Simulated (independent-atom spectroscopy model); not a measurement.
X-ray reflectivity of BaTiO₃ / InP

Simulated: specular X-ray reflectivity by Parratt recursion with Névot-Croce roughness and Henke factors; no beam divergence or background; θ is the grazing angle of incidence, not 2θ. Photon energy 10000 eV; layers from the top.

| layer | density (g/cm³) | thickness (nm) | roughness of its top (nm) |
| --- | --- | --- | --- |
| BaTiO₃ | 5.55 | 2.74 | 0.88 |
| InP | 4.81 | substrate | 0.75 |

(θ (°), log₁₀ R): (0.100, -0.03), (0.150, -0.05), (0.200, -0.09), (0.250, -0.52), (0.300, -1.19), (0.350, -1.59), (0.400, -1.90), (0.450, -2.16), (0.500, -2.39), (0.550, -2.61), (0.600, -2.82), (0.650, -3.02), (0.700, -3.22), (0.750, -3.43), (0.800, -3.63), (0.850, -3.84), (0.900, -4.06), (0.950, -4.28), (1.000, -4.51), (1.050, -4.74), (1.100, -4.98), (1.150, -5.23), (1.200, -5.48), (1.250, -5.72), (1.300, -5.96), (1.350, -6.19), (1.400, -6.40), (1.450, -6.58), (1.500, -6.75), (1.550, -6.91), (1.600, -7.06), (1.650, -7.22), (1.700, -7.38), (1.750, -7.55), (1.800, -7.73), (1.850, -7.92), (1.900, -8.12), (1.950, -8.34), (2.000, -8.57), (2.050, -8.82)

The reflectivity stays below one half from 0.25° on. Away from its ends the grid shows no minima deeper than 0.02 in log₁₀ R, and log₁₀ R is -8.8 at 2.05°.
